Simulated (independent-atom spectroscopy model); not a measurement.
Model calculation of the refractive index n = 1 − δ + i β from Henke atomic scattering factors, independent atoms; the tables cover 30 eV to 30 keV.

The intended calculation: K₄PH₅Se₃O₁₆, density 2.589 g/cm³, photon energy 2984.3 eV.

Question: The run returned δ = 5.667e-02 and β = 5.024e-03. What was wrong with the input?

Answer: The density was typed in kg/m³, 1000 times too large, and δ and β scale with it. The sound input gives δ = 5.667e-05 and β = 5.024e-06. The typed input was:

```yaml
formula: K4PH5Se3O16
density: 2589   # g/cm3
photon_energy: 2984.3   # eV
```
